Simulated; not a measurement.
**Energy against volume for Cu3Pt (Cu3Au type)**

Cu$_{3}$Pt (Cu3Au type)

Space group Pm-3m (No. 221); a = 3.728 Å, b = 3.728 Å, c = 3.728 Å, α = 90.00°, β = 90.00°, γ = 90.00°

```json
[
 {"atom": "Cu", "site": "3c", "symmetry": "4/mm.m", "x": "0.0000", "y": "0.5000", "z": "0.5000"},
 {"atom": "Pt", "site": "1a", "symmetry": "m-3m", "x": "0.0000", "y": "0.0000", "z": "0.0000"}
]
```

Equation-of-state scan: isotropic scaling of the cell above, V₀ being its volume. Symmetry pins the atoms to their sites.

The numbers are results of PBE (plane waves to 420 eV, PAW, scalar-relativistic), not measurements. k mesh 13×13×13 (Γ-centred), Fermi-Dirac smearing 0.05 eV. E stands for the smeared free energy. Compression counts positive. Cu3Pt is run without spin polarisation. Cu3Pt was relaxed with its symmetry unable to fall. Spin-orbit coupling is left out, though Pt is heavy. The zero of ΔE is the relaxed starting cell.

| V (Å³/atom) | ΔE (kJ/mol of atoms) | P (GPa) |
|---|---|---|
| 11.656 | 8.1 | 23.2 |
| 11.980 | 4.3 | 16.0 |
| 12.304 | 1.8 | 9.8 |
| 12.628 | 0.4 | 4.5 |
| 12.952 | 0.0 | 0.0 |
| 13.275 | 0.4 | -3.9 |
| 13.599 | 1.5 | -7.2 |
| 13.923 | 3.2 | -10.1 |
| 14.247 | 5.4 | -12.5 |

What the scan shows:

The pressure at the smallest volume comes out as 23.2 GPa and the energy cost of the largest compression comes out as 84 meV/atom. The energy cost of the largest expansion is 56 meV/atom and the bulk modulus B₀ (third-order Birch-Murnaghan fit) is 168 GPa. The pressure derivative B₀′ (fit) is 5.2 and the equilibrium volume of the fit is 12.95 Å³/atom. The pressure for 5 % compression (fit) is 9.8 GPa.

The 9 points together took very roughly 2.1 core-minutes.

(A scan under strain: stresses follow from slopes of the energy per volume, elastic moduli from its curvatures.)
